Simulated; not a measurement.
Na (hcp (Mg type)), relaxed with PBEsol (plane waves, PAW): a = b = 3.700 Å, c = 6.136 Å, α = β = 90.00°, γ = 120.00°.

```
Property                              Value
------------------------------------  -----
B₀ by P(V) fit (GPa)                    7.8
K_Hill (GPa)                            7.8
G_Hill (GPa)                            3.0
highest Γ mode, no LO–TO term (cm⁻¹)    129
Θ_D (K)                                 171
```

The same phase is relaxed and computed with LDA in the same code. What are the cell and these values now?

a = b = 3.5944 Å, c = 5.9657 Å, α = β = 90.00°, γ = 120.00°.

* **B₀ by P(V) fit (GPa)**: 9.1
* **K_Hill (GPa)**: 9.1
* **G_Hill (GPa)**: 3.3
* **highest Γ mode, no LO–TO term (cm⁻¹)**: 135
* **Θ_D (K)**: 177

Not the usual ambient phase: Na, hcp (Mg type). All cells were relaxed under the symmetry of their starts (and spin orders); stability against distortions was not tested throughout.

Potentials: the earlier of the program's two PAW sets. The files were generated under PBE; for other functionals the program regenerates the frozen cores, and for LDA and PBEsol the local potential too.

The program is a plane-wave DFT code.
